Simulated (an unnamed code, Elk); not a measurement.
## Core-level binding energy of Ca in elemental Ca

```
CELL_PARAMETERS angstrom
5.52541 0.00000 0.00000
0.00000 5.52541 0.00000
0.00000 0.00000 5.52541
ATOMIC_POSITIONS crystal
Ca 0.00000 0.00000 0.00000
Ca 0.50000 0.50000 0.00000
Ca 0.50000 0.00000 0.50000
Ca 0.00000 0.50000 0.50000
```

The cell is held at a set volume and isn't relaxed, so it needn't be at zero pressure.

Level of theory: DFT with PBE, scalar-relativistic, in Elk 11.2.3 (with local patches); a Γ-centred 5×5×5 k mesh, Fermi–Dirac smearing of 0.082 eV, R·Kmax = 7, lmax = 8, sphere radii Ca 2.64 bohr, no spin polarisation. all-electron APW+lo with Dirac cores.

Elk's basis wasn't converged run by run.

Part or all of an electron is taken from a core state of atom 1 (Ca) and put into the lowest empty bands, so the cell stays neutral. The hole repeats at 5.5 Å and is shared by both spins, which makes its energy higher than that of a spin-polarised hole, most of all for deep s shells.

| hole | ground-state level below the Fermi level (eV) | ΔE per electron (eV) | level below the new Fermi level (eV) | valence charge drawn into the sphere (e) |
| --- | --- | --- | --- | --- |
| 0.50 in 2s | 409.06 | 416.66 | 423.84 | ? |
| 0.75 in 2s | 409.06 | 420.17 | 430.42 | ? |
| 1.00 in 2s | 409.06 | 423.53 | 436.63 | 0.970 |

Q: Fill in "valence charge drawn into the sphere (e)" for the row "0.75 in 2s".

A: 0.677.

Q: Fill in "valence charge drawn into the sphere (e)" for the row "0.50 in 2s".

A: 0.408.

Q: Which two entries should agree by Slater's transition-state argument, and do they?

A: The level at half a hole and the energy of the whole hole: 423.84 against 423.53 eV, a difference of 0.31 eV. The whole hole costs 14.5 eV more than the depth of the ground-state level.

Q: What does the unnamed code give on PAW files with a hole dataset, in the same cell and mesh (cutoff 420 eV, files made under PBE, valence without spin)?

A: 2s 422.10 eV. 

Q: Replace the atom by Sc (the equivalent core). How alike is the screening?

A: The sphere gains 0.859 e over the ground state, against 0.970 e of valence charge with the whole hole.

The p density of states in the atom's sphere (states/eV, from each run's Fermi level), which dipole absorption from the hole's shell reaches:

```
E (eV)  ground state  whole hole    Z+1
  -1.0         0.036       0.042  0.050
  -0.5         0.051       0.051  0.067
   0.0         0.058       0.065  0.081
   0.5         0.091       0.114  0.135
   1.0         0.093       0.133  0.141
   1.5         0.036       0.025  0.021
   2.0         0.010       0.018  0.020
   2.5         0.014       0.010  0.011
   3.0         0.023       0.020  0.023
   3.5         0.019       0.012  0.015
   4.0         0.024       0.021  0.027
   4.5         0.039       0.051  0.057
   5.0         0.027       0.041  0.059
   5.5         0.055       0.068  0.093
   6.0         0.080       0.100  0.121
   6.5         0.074       0.108  0.142
   7.0         0.124       0.168  0.193
   7.5         0.163       0.199  0.208
   8.0         0.123       0.127  0.137
   8.5         0.090       0.126  0.147
   9.0         0.115       0.130  0.136
   9.5         0.110       0.095  0.082
```

Wall time of the runs with 4 atoms in the input: unnamed code, 5.5 s. They ran on one thread of Arm Neoverse V2. The hosts were shared with other jobs. The unnamed code was a development build.
